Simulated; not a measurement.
Relaxed hypothetical Ir (diamond):

```
Ir
1.0
    0.00000     5.56738     5.56738
    2.78369     2.78369     5.56738
    2.78369     2.78369     0.00000
Ir
4
Direct
  0.00000   0.75000   0.75000
  0.50000   0.75000   0.75000
  0.00000   0.50000   0.50000
  0.50000   0.50000   0.50000
```

A phonon eigenvector at X = (0.5, 0.5, 0.0) is frozen into this cell: atom i moves by Q times the vector below, so Q is the largest atomic displacement, in Å. The cell is held. It is one choice among 2 degenerate patterns. (q is in reciprocal vectors of the primitive cell; the cell shown is doubled to hold the pattern.)

```
atom       x       y      z
----  ------  ------  -----
Ir1    0.000  -1.000  0.000
Ir2    0.000   1.000  0.000
Ir3    1.000   0.000  0.000
Ir4   -1.000   0.000  0.000
```

All values below come from PBE (plane waves to 420 eV, PAW, scalar-relativistic). k mesh 14×14×14 (Γ-centred), Fermi-Dirac smearing 0.05 eV. Energies are smeared free energies. Left out: 2 of 13 points, with atoms too close for the PAW data. With partly filled bands, energies and forces of such displacements shift with the k mesh and the smearing. Ir is run without spin polarisation. Ir was placed on the diamond prototype; in this space group it isn't among the measured cells at hand, so it is a hypothetical phase, unless it forms under other conditions; the measured ambient cells at hand have space group No. 225. Ir was relaxed with its symmetry unable to fall. Spin-orbit coupling is left out, though Ir is heavy. The zero of ΔE is the undisplaced structure. The last digit holds for this mesh only.

| Q (Å) | ΔE (meV/cell) |
|---|---|
| -0.2333 | 3331.4 |
| -0.1867 | withheld |
| -0.1400 | 1083.5 |
| -0.0933 | 462.3 |
| -0.0467 | 112.3 |
| 0.0000 | 0.0 |
| 0.0467 | 112.3 |
| 0.0933 | 462.3 |
| 0.1400 | 1083.5 |
| 0.1867 | withheld |
| 0.2333 | 3331.4 |

### Question
Fit an even polynomial form (powers 2, 4, 6) to the given rows and predict ΔE at Q = 0.1867.

### Answer
Least squares on the 9 given rows: ΔE = (51210)·Q² + (221300)·Q⁴ + (-691400)·Q⁶, in meV/cell with Q in Å; root-mean-square residual 0.23 meV/cell. At 0.1867 the fit gives 2024.6 meV/cell; the calculation gives 2019.4 meV/cell, so the interpolation is off by 5.2 (+0.3 %). The quadratic term alone would give 1785.0 meV/cell.

(A displaced cell: forces are minus the slopes of the energy, force constants its curvatures, and phonons follow from these.)
